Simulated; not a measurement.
# In3Ge under strains and displacements

These are results of DFT PBEsol, scalar-relativistic, plane waves, PAW, not measurements.

Cutoff 420 eV; k points 10×10×10 on the computed 4-atom cell (Γ-centred); Gaussian smearing, width 0.10 eV; no spin polarisation.

Reference cell:

```yaml
crystal:
  lattice:
    - [0.00000, 3.70907, 3.70907]
    - [3.70907, 0.00000, 3.70907]
    - [3.70907, 3.70907, 0.00000]
  atoms:
    - { symbol: In, position: [0.25000, 0.25000, 0.25000] }
    - { symbol: In, position: [0.75000, 0.75000, 0.75000] }
    - { symbol: In, position: [0.50000, 0.50000, 0.50000] }
    - { symbol: Ge, position: [0.00000, 0.00000, 0.00000] }
```

Each variant moves atoms of this cell by the vectors given, if any (Å), and then applies a symmetric strain (tensor components, Cartesian axes). The reference cell isn't relaxed at this level. Energies are per atom at zero smearing, counted from the lowest variant. Pressure is positive in compression.

1. strain (xx yy zz yz xz xy, %) -0.36 -0.36 -0.36 0.00 0.00 0.00
2. strain (xx yy zz yz xz xy, %) -2.51 -2.51 -2.51 0.00 0.00 0.00
3. strain (xx yy zz yz xz xy, %) 0.69 0.69 0.69 0.00 0.00 0.00

| variant | ΔE (meV/atom) | P (GPa) | space group |
| --- | --- | --- | --- |
| 1 | 13.0 | -2.65 | Fm-3m |
| 2 | 0.0 | 0.28 | Fm-3m |
| 3 | 29.2 | -3.73 | Fm-3m |

Time and hardware: 3 timed runs behind this (PBEsol single point; inputs of 4 atoms) needed 10 to 11 s of wall time each, on one thread (processor not recorded). The program was a development build.
